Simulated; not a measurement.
## An O vacancy in rutile SnO2, 71 atoms, charge 0

The calculation used an electronic-structure code, DFT, PBEsol, PAW, plane waves.

The input as it was run:

```yaml
crystal:
  lattice:
    - [9.538092, 0.000000, 0.000000]
    - [0.000000, 9.538092, 0.000000]
    - [0.000000, 0.000000, 9.636303]
  atoms:
    - { symbol: Sn, position: [0.001633, 0.001273, 0.999100] }
    - { symbol: Sn, position: [0.999899, 0.998350, 0.333553] }
    - { symbol: Sn, position: [0.997346, 0.999833, 0.666399] }
    - { symbol: Sn, position: [0.997101, 0.500678, 0.997915] }
    - { symbol: Sn, position: [0.003335, 0.503376, 0.334303] }
    - { symbol: Sn, position: [0.000750, 0.497863, 0.667748] }
    - { symbol: Sn, position: [0.500463, 0.998671, 0.002498] }
    - { symbol: Sn, position: [0.499686, 0.999475, 0.333016] }
    - { symbol: Sn, position: [0.501796, 0.998341, 0.668621] }
    - { symbol: Sn, position: [0.500758, 0.500891, 0.998468] }
    - { symbol: Sn, position: [0.499699, 0.503176, 0.334341] }
    - { symbol: Sn, position: [0.502912, 0.498963, 0.664179] }
    - { symbol: Sn, position: [0.253486, 0.249033, 0.166787] }
    - { symbol: Sn, position: [0.249972, 0.250319, 0.502702] }
    - { symbol: Sn, position: [0.251065, 0.250628, 0.831449] }
    - { symbol: Sn, position: [0.247625, 0.749646, 0.166844] }
    - { symbol: Sn, position: [0.245130, 0.750854, 0.500429] }
    - { symbol: Sn, position: [0.250654, 0.751424, 0.833204] }
    - { symbol: Sn, position: [0.750553, 0.248827, 0.163118] }
    - { symbol: Sn, position: [0.749699, 0.250624, 0.502735] }
    - { symbol: Sn, position: [0.748655, 0.250053, 0.833434] }
    - { symbol: Sn, position: [0.746641, 0.747171, 0.168208] }
    - { symbol: Sn, position: [0.750201, 0.749769, 0.498281] }
    - { symbol: Sn, position: [0.748576, 0.752351, 0.833714] }
    - { symbol: O, position: [0.153246, 0.154518, 0.001803] }
    - { symbol: O, position: [0.154978, 0.152546, 0.336700] }
    - { symbol: O, position: [0.153052, 0.155795, 0.665821] }
    - { symbol: O, position: [0.157589, 0.652590, 0.999532] }
    - { symbol: O, position: [0.154616, 0.650200, 0.334405] }
    - { symbol: O, position: [0.148339, 0.653472, 0.663652] }
    - { symbol: O, position: [0.651468, 0.149479, 0.996700] }
    - { symbol: O, position: [0.654997, 0.151301, 0.336689] }
    - { symbol: O, position: [0.656190, 0.152978, 0.664114] }
    - { symbol: O, position: [0.653782, 0.651857, 0.998484] }
    - { symbol: O, position: [0.651584, 0.653989, 0.330159] }
    - { symbol: O, position: [0.652884, 0.655976, 0.665401] }
    - { symbol: O, position: [0.344462, 0.345302, 0.001657] }
    - { symbol: O, position: [0.347082, 0.347182, 0.334183] }
    - { symbol: O, position: [0.349415, 0.347436, 0.667476] }
    - { symbol: O, position: [0.347689, 0.850408, 0.999643] }
    - { symbol: O, position: [0.349243, 0.843774, 0.336186] }
    - { symbol: O, position: [0.351342, 0.845636, 0.668946] }
    - { symbol: O, position: [0.851454, 0.346834, 0.999245] }
    - { symbol: O, position: [0.847097, 0.345391, 0.334552] }
    - { symbol: O, position: [0.845623, 0.342288, 0.667916] }
    - { symbol: O, position: [0.849586, 0.850934, 0.999070] }
    - { symbol: O, position: [0.844326, 0.846047, 0.332963] }
    - { symbol: O, position: [0.848358, 0.843679, 0.669620] }
    - { symbol: O, position: [0.095339, 0.401285, 0.168151] }
    - { symbol: O, position: [0.097972, 0.400400, 0.498557] }
    - { symbol: O, position: [0.098006, 0.402940, 0.829531] }
    - { symbol: O, position: [0.093738, 0.905147, 0.169554] }
    - { symbol: O, position: [0.099333, 0.899578, 0.499920] }
    - { symbol: O, position: [0.096128, 0.901467, 0.831984] }
    - { symbol: O, position: [0.593618, 0.405773, 0.168490] }
    - { symbol: O, position: [0.593645, 0.401336, 0.836603] }
    - { symbol: O, position: [0.591031, 0.903366, 0.164905] }
    - { symbol: O, position: [0.593992, 0.904812, 0.499437] }
    - { symbol: O, position: [0.593443, 0.904006, 0.832103] }
    - { symbol: O, position: [0.400753, 0.095609, 0.166508] }
    - { symbol: O, position: [0.400698, 0.098186, 0.500721] }
    - { symbol: O, position: [0.401681, 0.098397, 0.837409] }
    - { symbol: O, position: [0.402387, 0.598084, 0.167596] }
    - { symbol: O, position: [0.397497, 0.600461, 0.500294] }
    - { symbol: O, position: [0.402708, 0.596414, 0.830604] }
    - { symbol: O, position: [0.903745, 0.097957, 0.167679] }
    - { symbol: O, position: [0.900113, 0.098026, 0.500055] }
    - { symbol: O, position: [0.900524, 0.096877, 0.829764] }
    - { symbol: O, position: [0.903220, 0.596125, 0.167651] }
    - { symbol: O, position: [0.903804, 0.596794, 0.497445] }
    - { symbol: O, position: [0.903661, 0.600235, 0.835635] }
  symmetry: { detect: false }
kpoints:
  mp_grid: { grid: [1, 1, 1], shift: [0.25, 0.25, 0.25] }
hamiltonian:
  xc: pbesol
scf:
  occupations: { method: fermi_dirac, width: 0.01 }
relax:
  f_tol: 0.03
  max_steps: 80
  escape_saddle: false
  adjacent_minimum: "off"
output:
  forces: true
  eigenvalues: true
  populations: true
  write_density: true
  write_potential: true
  elf: true
  volumetric_format: npy
```

Started with:

```sh
dft run in.yaml --threads 5 --pin off --max-ram 61750MiB --runs-dir r --events-out ev --progress --plain --backend cuda --devices 0, --max-vram 37GiB
```

The program printed, less machine lines and repeats, with […] for rows cut from tables:

```
Pseudopotentials: kind: paw
Functional definition: PBEsol
  exchange = pbesol_x
  correlation = pbesol_c
Crystal: 71 atoms, lattice volume = 876.665 Å³
Basis set: ecut = 420 eV, 17113 PW (Γ), exchange–correlation on 128×128×144 points (8 copies of the dense FFT grid, shifted against one another)
Bands: 380, of which v1, the nominal top of the filled ones, is band 309 counted from 1 (308 counted from 0)
Symmetry: 1 space group operations
k-points: 1
Non-local potential: Sn, projectors of the file, l = 0: 2, l = 1: 2, l = 2: 2, l = 3: 2
Non-local potential: O, projectors of the file, l = 0: 2, l = 1: 2, l = 2: 1
PAW form: soft (Blöchl's): semilocal exchange-correlation on the pseudo side does not see the compensation charge
PAW frozen core: Sn, regenerated for the run's functional, and the local potential with it (the file was generated under x = pbe(κ = 0.804, μ = 0.2195149727645171), c = pbe(β = 0.06672455060314922))
PAW frozen core: O, regenerated for the run's functional, and the local potential with it (the file was generated under x = pbe(κ = 0.804, μ = 0.2195149727645171), c = pbe(β = 0.06672455060314922))
[…]
Initial density: superposition of atomic densities (neutral atoms: chi_scale 0, normalization atom), corrected by the library's trained network
Initial wavefunctions: pseudopotential atomic-orbital guess
Functional: x = pbesol(κ = 0.804, μ = 0.12345679012345678), c = pbesol(β = 0.046)
SCF iter   1: F=—  HF=-169154.310332 eV  |F-HF|=—  |Δ(HF+E_count)|=         —  Δρ=1.63e-2  dr2=1.95e0  ethr=1.77e-3  ⟨swp⟩=5.0  Hψ=1389  notcnv=0  defer=58
[…]
SCF iter   2: F=—  HF=-169153.777722 eV  |F-HF|=—  |Δ(HF+E_count)|=   5.33e-1  Δρ=3.04e-3  dr2=3.67e-2  ethr=3.15e-4  ⟨swp⟩=2.0  Hψ=567  notcnv=0  defer=64
[…]
SCF 1 converged in 6 iterations: F = -169153.774014 eV  dr2 = 1.72e-5
[…]
relax step   1: F+E_penalty+E_count = -169153.77401420 eV  Δ(F+E_penalty+E_count) = +0.000e0 eV  max|allowed force component| = 1.203e0 eV/Å  Δτ_max = 0.0000 Å  (6 SCF iters, dr2 threshold 2.25e-5 eV, accepted)
Initial density: handed on by an earlier stage of this run
Initial wavefunctions: those handed on with the density
[…]
preconditioner: auto → Resta (q_TF=auto, 2.574 Å⁻¹)  ε∞=3.6  [insulator: Δε(μ)=1.368 eV  Ē_g=19.310 eV  σ=0.010 eV  W_gap=1.00  n_scr=250 (ndim 8)  ℏωp=31.2 eV  f_vac=0.024  D(μ)=0.00/eV (n_scr^D=0)  ε∞_Penn≈3.6]
[…]
SCF 2 converged in 6 iterations: F = -169154.429810 eV  dr2 = 4.75e-5
  greatest PAW one-centre occupation: 0.996 electrons in one spin orbital (limit 2), on the Sn atom at site 4 (counted from 0), in its partial waves of l = 2
relax step   2: F+E_penalty+E_count = -169154.42981038 eV  Δ(F+E_penalty+E_count) = -6.558e-1 eV  max|allowed force component| = 4.592e-1 eV/Å  Δτ_max = 0.0824 Å  (6 SCF iters, dr2 threshold 9.04e-5 eV, accepted)
[…]
preconditioner: auto → Resta (q_TF=auto, 2.574 Å⁻¹)  ε∞=3.6  [insulator: Δε(μ)=1.388 eV  Ē_g=19.306 eV  σ=0.010 eV  W_gap=1.00  n_scr=250 (ndim 8)  ℏωp=31.2 eV  f_vac=0.024  D(μ)=0.00/eV (n_scr^D=0)  ε∞_Penn≈3.6]
[…]
SCF 3 converged in 6 iterations: F = -169154.536871 eV  dr2 = 1.04e-5
  greatest PAW one-centre occupation: 0.997 electrons in one spin orbital (limit 2), on the Sn atom at site 2 (counted from 0), in its partial waves of l = 2
relax step   3: F+E_penalty+E_count = -169154.53687139 eV  Δ(F+E_penalty+E_count) = -1.071e-1 eV  max|allowed force component| = 4.527e-2 eV/Å  Δτ_max = 0.0418 Å  (6 SCF iters, dr2 threshold 1.32e-5 eV, accepted)
[…]
preconditioner: auto → Resta (q_TF=auto, 2.574 Å⁻¹)  ε∞=3.6  [insulator: Δε(μ)=1.382 eV  Ē_g=19.301 eV  σ=0.010 eV  W_gap=1.00  n_scr=250 (ndim 8)  ℏωp=31.2 eV  f_vac=0.023  D(μ)=0.00/eV (n_scr^D=0)  ε∞_Penn≈3.6]
[…]
SCF iter   6: F=—  HF=-169154.538509 eV  |F-HF|=—  |Δ(HF+E_count)|=   5.95e-8  Δρ=5.74e-6  dr2=2.69e-7  ethr=1.77e-10  ⟨swp⟩=2.0  Hψ=563  notcnv=0  defer=64
SCF iter   7: F=-169154.538509 eV  HF=-169154.538509 eV  |F-HF|=6.34e-9  |Δ(HF+E_count)|=   3.41e-8  Δρ=1.37e-6  dr2=1.71e-8  ethr=1.62e-11  ⟨swp⟩=19.0  Hψ=3833  notcnv=0
SCF 4 converged in 7 iterations: F = -169154.538509 eV  dr2 = 1.71e-8
relax step   4: F+E_penalty+E_count = -169154.53850894 eV  Δ(F+E_penalty+E_count) = -1.638e-3 eV  max|allowed force component| = 1.690e-2 eV/Å  Δτ_max = 0.0055 Å  (7 SCF iters, accepted)
SCF converged after 7 iterations
Free energy (F): -169154.538509 eV
Harris-Foulkes:  -169154.538509 eV  (|F-HF|=6.34e-9)
Internal energy: -169154.538509 eV  (E = F + TS)
E sigma→0 (E₀):  -169154.538509 eV
Fermi energy:    10.695491 eV
--- Per-component energies (eV) ---
  E_band       = -1688.224921
  E_kinetic    = 12775.760825
  E_local      = -34890.297640  (includes V_loc(G=0)·N_el)
  E_nonlocal   = 1616.988655
  E_hartree    = 18032.250643
  E_xc         = -12453.373527
  E_vxc        = -6648.647102  (∫ρ·V_xc dr)
  E_paw        = -104994.546991  (= ΣΔE_a)
  E_vpaw       = -10606.646190  (= ΣTr[D̂ρ^β])
  E_aug_tail   = 0.116294  (compensation charges beyond the density's cutoff)
  E_ewald      = -49249.931455
  E_core_change = 8.494686  (= ΣΔE_core)
  E_smearing   = -0.000000  (= −TS)
  E_closure    = 0.000000  (closes the sum)
  Σ components = -169154.538509   (vs F -169154.538509, Δ=0.00e0)
--- Forces (eV/Å), atoms counted from 1 ---
  atom   1  Sn    -0.00679676     0.00621305    -0.00097135
  atom   2  Sn     0.00040288    -0.00746056    -0.00067511
  atom   3  Sn     0.00358486    -0.00550617     0.00229611
  atom   4  Sn    -0.00198514     0.00620159     0.00246221
  atom   5  Sn    -0.00599439     0.00106545    -0.00621768
  atom   6  Sn    -0.00516163    -0.00572219     0.00950796
  atom   7  Sn    -0.00102220     0.01466524     0.00486996
  atom   8  Sn     0.00093237    -0.00082650    -0.00720289
  atom   9  Sn     0.01251940     0.00188755     0.00682651
  atom  10  Sn     0.01689992    -0.01512019     0.00052644
  atom  11  Sn     0.00425196     0.00191786     0.00771727
  atom  12  Sn    -0.01195718     0.01328526     0.00746305
  atom  13  Sn    -0.01402254     0.00153530     0.00152712
  atom  14  Sn    -0.00173898    -0.00075958    -0.00087942
  atom  15  Sn    -0.01334196     0.00681988    -0.00342827
  atom  16  Sn    -0.00150376    -0.00173512    -0.00118873
  atom  17  Sn     0.00880177    -0.00302307    -0.00327157
  atom  18  Sn     0.00302478     0.00186288     0.00244839
  atom  19  Sn    -0.00781960    -0.00007311    -0.00244604
  atom  20  Sn     0.00396753    -0.00328105     0.00424468
  atom  21  Sn     0.00383098     0.00156106     0.00574327
  atom  22  Sn     0.00104423     0.01451729     0.00128024
  atom  23  Sn    -0.00751950     0.00011073    -0.00637929
  atom  24  Sn    -0.00631531     0.00272998    -0.00575852
  atom  25  O      0.00703679     0.00112379    -0.00148807
  atom  26  O      0.00210469    -0.00535559    -0.00014808
  atom  27  O      0.00361129     0.00509095     0.00307282
  atom  28  O     -0.00226058    -0.00142034     0.00252499
  atom  29  O     -0.00163738    -0.00045595    -0.00277935
  atom  30  O     -0.00158112     0.00298884     0.00449706
  atom  31  O      0.00261615    -0.00572022    -0.00230446
  atom  32  O      0.00390271    -0.00056780     0.00260928
  atom  33  O     -0.00251359     0.00280153    -0.00837062
  atom  34  O      0.00714021    -0.00280927    -0.00300809
  atom  35  O      0.00050759     0.00398392     0.00842194
  atom  36  O     -0.00797122    -0.00655072    -0.00239846
  atom  37  O      0.00173297    -0.00207218    -0.00044529
  atom  38  O     -0.00318433     0.00346626     0.00075687
  atom  39  O      0.00685836    -0.00005309    -0.00164854
  atom  40  O     -0.00474800    -0.00224571    -0.00087411
  atom  41  O      0.00000774     0.00232168    -0.00351581
  atom  42  O     -0.00373085    -0.00328513     0.00214876
  atom  43  O     -0.00151005    -0.00140410    -0.00260367
  atom  44  O      0.00463228    -0.00137380     0.00283456
  atom  45  O      0.00148152     0.00194054    -0.00463957
  atom  46  O     -0.00337573    -0.00299825     0.00451256
  atom  47  O      0.00349577     0.00415739     0.00424090
  atom  48  O      0.00643993    -0.00128144    -0.00500241
  atom  49  O      0.00529813    -0.00713389    -0.00648325
  atom  50  O      0.00131202     0.00713063     0.00141432
  atom  51  O      0.00619237    -0.00405380     0.00360639
  atom  52  O     -0.00558130     0.00354925    -0.00049322
  atom  53  O      0.00404831    -0.00122229     0.00233034
  atom  54  O     -0.00271610     0.00202678    -0.00026337
  atom  55  O     -0.00131340    -0.00245500    -0.00187109
  atom  56  O     -0.00229743    -0.00132162    -0.00876210
  atom  57  O      0.00333921    -0.00871123    -0.00263553
  atom  58  O     -0.00595166     0.00109178    -0.00016939
  atom  59  O      0.00085284    -0.00317427     0.00335967
  atom  60  O      0.01202543    -0.00198263     0.00422268
  atom  61  O     -0.00821951     0.00363330    -0.00227882
  atom  62  O      0.00361740    -0.00441798    -0.00529313
  atom  63  O      0.00139129     0.00041156     0.00313042
  atom  64  O     -0.00083825    -0.00466434     0.00572489
  atom  65  O      0.00135923    -0.00302823    -0.00401126
  atom  66  O     -0.00121361     0.00502680    -0.01007590
  atom  67  O     -0.00134743     0.00377653     0.00018938
  atom  68  O     -0.00602102     0.00278614     0.00597579
  atom  69  O      0.00044203    -0.00406238     0.00314284
  atom  70  O      0.00144094    -0.00283968    -0.00003628
  atom  71  O      0.00103057    -0.00149433    -0.00560241
  max |Σ_I F_I| component: 1.80e-5 eV/Å
--- Band table (eV) ---
  k-point 0: bands = ["-11.9303", "-11.8891", "-11.8849", "-11.8646", "-11.8288", "-11.8172", "-11.8079", "-11.8021", "-11.7741", "-11.7514", "-11.7332", "-11.7241", "-11.7110", "-11.7078", "-11.6560", "-11.6458", "-11.6408", "-11.6026", "-11.5753", "-11.5269", "-11.5100", "-11.4785", "-11.4542", "-11.4198", "-11.3825", "-11.3525", "-11.3309", "-11.2958", "-11.2826", "-11.2678", "-11.2290", "-11.1 …
--- Relaxed structure (4 steps of the walk, 4 accepted, 0 SCFs on fresh bases) ---
  F+E_penalty+E_count = -169154.53850894 eV   max|allowed force component| = 1.690e-2 eV/Å
  atoms:
    - { symbol: Sn, position: [-0.0004388204134805744, 0.00013077294206334617, 1.0001269329407174] }
    - { symbol: Sn, position: [0.9999678505835019, 0.9996130204103042, 0.3329799121483245] }
    - { symbol: Sn, position: [1.0001708016337887, 0.999630283753173, 0.6672692846784957] }
    - { symbol: Sn, position: [1.0007683003676937, 0.4992191905024317, 1.0000717390419327] }
    - { symbol: Sn, position: [-9.588207103787475e-5, 0.5012449037424554, 0.3334767908105618] }
    - { symbol: Sn, position: [-0.00014415576669990046, 0.501079010052776, 0.6667743709856611] }
    - { symbol: Sn, position: [0.5004264912203821, 0.9988699948444282, 0.00011911731556534593] }
    - { symbol: Sn, position: [0.49857414489092233, 0.9998550454964297, 0.3334289962594537] }
    - { symbol: Sn, position: [0.4983785804817225, 0.9997338501061179, 0.6667558832820448] }
    - { symbol: Sn, position: [0.49839068434172346, 0.5012686129988109, 0.9998669095782137] }
    - { symbol: Sn, position: [0.5016644682855017, 0.49776718211256976, 0.33488436995089244] }
    - { symbol: Sn, position: [0.5027927950202686, 0.4972138662930489, 0.664558168202167] }
    - { symbol: Sn, position: [0.24980904051842878, 0.24948667617735737, 0.1667313107968088] }
    - { symbol: Sn, position: [0.2474288404292503, 0.24834458464348755, 0.5002277936319263] }
    - { symbol: Sn, position: [0.2500814128938049, 0.24957957765738492, 0.8337810183656214] }
    - { symbol: Sn, position: [0.25051960346843416, 0.7493349477367661, 0.1667610050325688] }
    - { symbol: Sn, position: [0.24884678776021607, 0.7507720827197848, 0.5000557060113013] }
    - { symbol: Sn, position: [0.2505780672391238, 0.7489272459240462, 0.8332563194247085] }
    - { symbol: Sn, position: [0.7494782000136415, 0.25047923460599153, 0.16618337336889272] }
    - { symbol: Sn, position: [0.7504421357525383, 0.2491402476716719, 0.5002142671955008] }
    - { symbol: Sn, position: [0.749343568356698, 0.25008340724877015, 0.8342330038975945] }
    - { symbol: Sn, position: [0.7499908694501055, 0.7494985707563143, 0.1664352245895187] }
    - { symbol: Sn, position: [0.7514151290445233, 0.7523240048368756, 0.5000597240331948] }
    - { symbol: Sn, position: [0.7502755849266295, 0.749964525132833, 0.8335332890784187] }
    - { symbol: O, position: [0.1520829377747781, 0.1533804013918315, 0.00010635693930605828] }
    - { symbol: O, position: [0.15177389326903448, 0.15262839973655853, 0.3331218451110014] }
    - { symbol: O, position: [0.15193059680031687, 0.15250396727160356, 0.6672987491834289] }
    - { symbol: O, position: [0.15509208788894355, 0.6511581106629188, 1.0000731435384738] }
    - { symbol: O, position: [0.15258287876723528, 0.653549999029951, 0.33306251816562604] }
    - { symbol: O, position: [0.1527899981045741, 0.6532247316721382, 0.6668000991845296] }
    - { symbol: O, position: [0.6531245169688686, 0.15214927940668266, 1.0003208456940524] }
    - { symbol: O, position: [0.6485638070116861, 0.15741064243087094, 0.33401619037788266] }
    - { symbol: O, position: [0.6481616374928553, 0.15761819311792183, 0.666043776901433] }
    - { symbol: O, position: [0.6517571847581081, 0.6543417302633301, 0.9997700383833169] }
    - { symbol: O, position: [0.6560005211311766, 0.6511681320114241, 0.33486633602892263] }
    - { symbol: O, position: [0.6559509790448096, 0.6521482068184435, 0.6652243615210017] }
    - { symbol: O, position: [0.3455042749770056, 0.3477317169300332, 0.0004311409435809907] }
    - { symbol: O, position: [0.34785258874156677, 0.343786940865958, 0.3350259326508864] }
    - { symbol: O, position: [0.3482304111440755, 0.3437306506894862, 0.6653515807629137] }
    - { symbol: O, position: [0.34862725186750587, 0.8445249342528302, 0.9999506203094272] }
    - { symbol: O, position: [0.3464368342937035, 0.8468535729361364, 0.33328781184624734] }
    - { symbol: O, position: [0.34606470490494184, 0.8471799280715957, 0.6670048607087019] }
    - { symbol: O, position: [0.8477811137708924, 0.3463223786898301, 1.000153463044519] }
    - { symbol: O, position: [0.8417252833721427, 0.3517289338983807, 0.3344412488303238] }
    - { symbol: O, position: [0.8425188462636702, 0.3508256701300874, 0.6663337385031302] }
    - { symbol: O, position: [0.8464936846155426, 0.8474082007151971, 1.0001771962664625] }
    - { symbol: O, position: [0.8470677069826072, 0.8476584834392207, 0.3328153768971302] }
    - { symbol: O, position: [0.8471922196578012, 0.847934900582388, 0.6671976850447674] }
    - { symbol: O, position: [0.09603742434659979, 0.40221919867129463, 0.16791681550582535] }
    - { symbol: O, position: [0.09508829975279391, 0.40218725526464744, 0.5001084152240893] }
    - { symbol: O, position: [0.0966736936213424, 0.4026813826749262, 0.8324209275598082] }
    - { symbol: O, position: [0.09701373047664222, 0.9029145192797892, 0.16621686100265087] }
    - { symbol: O, position: [0.09603403852956646, 0.9035182403395402, 0.5000372233579253] }
    - { symbol: O, position: [0.09697715219121783, 0.9026924901047214, 0.8340466219720971] }
    - { symbol: O, position: [0.5974466669273907, 0.40344216725436677, 0.16503301526998743] }
    - { symbol: O, position: [0.5966619493512676, 0.4021834464554354, 0.8352731700447793] }
    - { symbol: O, position: [0.5970597678758923, 0.9031057632669333, 0.16780424819277096] }
    - { symbol: O, position: [0.5974639665143756, 0.9045532717650828, 0.50004753459563] }
    - { symbol: O, position: [0.5976032430890146, 0.903779445277765, 0.8323654423088578] }
    - { symbol: O, position: [0.40235318278275817, 0.09607122351782675, 0.16607816324905564] }
    - { symbol: O, position: [0.40151380799912306, 0.09586155126458115, 0.5001167755879762] }
    - { symbol: O, position: [0.40276969063747203, 0.09631813054618356, 0.8342846441843319] }
    - { symbol: O, position: [0.4039300286048073, 0.5957001268389613, 0.16935077440729926] }
    - { symbol: O, position: [0.40271782911526655, 0.5971515922383946, 0.4999414633800867] }
    - { symbol: O, position: [0.40421705141496544, 0.5954185326102136, 0.8301835718865792] }
    - { symbol: O, position: [0.9022747638020948, 0.09727341144728457, 0.1676048860631302] }
    - { symbol: O, position: [0.9021424551833386, 0.09737437444942412, 0.5001190596124914] }
    - { symbol: O, position: [0.9024264286437305, 0.09726445545592066, 0.8327379124413944] }
    - { symbol: O, position: [0.9034014316239566, 0.5969029876419492, 0.16593500215755472] }
    - { symbol: O, position: [0.9039101202435176, 0.5983211788097645, 0.5001364295755206] }
    - { symbol: O, position: [0.9033858192413413, 0.5970123114442807, 0.834140614963008] }
--- Löwdin populations: 71 sites ---
  site symbol       q [e]
     0     Sn     12.3049
     1     Sn     12.3045
[…]
    69      O      6.7866
    70      O      6.7836
  spilling = 0.005174 (of n_electrons = 618.000000)
```

Absolute energies hang on the potentials; compare differences alone.

Time: 14 s of wall time on one NVIDIA H100 with 5 processor threads, on a host shared with other runs; peak host memory 1.3 GiB.
